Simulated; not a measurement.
Data:

IrO₂ (rutile)

```yaml
crystal:
  lattice:
    - [4.52931, 0.00000, 0.00000]
    - [0.00000, 4.52931, 0.00000]
    - [0.00000, 0.00000, 3.17991]
  atoms:
    - { symbol: Ir, position: [0.00000, 0.00000, 0.00000] }
    - { symbol: Ir, position: [0.50000, 0.50000, 0.50000] }
    - { symbol: O, position: [0.30844, 0.30844, 0.00000] }
    - { symbol: O, position: [0.80844, 0.19156, 0.50000] }
    - { symbol: O, position: [0.19156, 0.80844, 0.50000] }
    - { symbol: O, position: [0.69156, 0.69156, 0.00000] }
```

Two-dimensional scan of atom 1 (Ir, nearest neighbour O at 1.976 Å; its periodic images, 3.2 Å or more away, move with it): u runs along (1.000, 0.000, 0.000), v along (0.000, 1.000, 0.000) (Cartesian). Cell and other atoms are fixed.

Level of theory: PBE (plane waves to 420 eV, PAW, scalar-relativistic). k mesh 8×8×12 (Γ-centred), Fermi-Dirac smearing 0.05 eV. Energies are smeared free energies. Points where atoms come too close for the PAW data are left out (x in tables, blank in figures). With partly filled bands, energies and forces of such displacements shift with the k mesh and the smearing. IrO2 is run without spin polarisation and with no Hubbard U. IrO2 was relaxed with its symmetry unable to fall. Spin-orbit coupling is left out, though Ir is heavy. The PAW data are the program's earlier set. ΔE is measured from the undisplaced structure. Axes are in Å.

The scan covers u from -0.300 to 0.300 Å in 7 points and v from -0.300 to 0.300 Å in 7 points.

Q: In which direction of the plane is the atom held most weakly?

A: 45° from u towards v.

Q: What are the two principal curvatures of the energy at the centre?

A: 31.8 and 37.5 eV/Å².

(A displaced cell: forces are minus the slopes of the energy, force constants its curvatures, and phonons follow from these.)
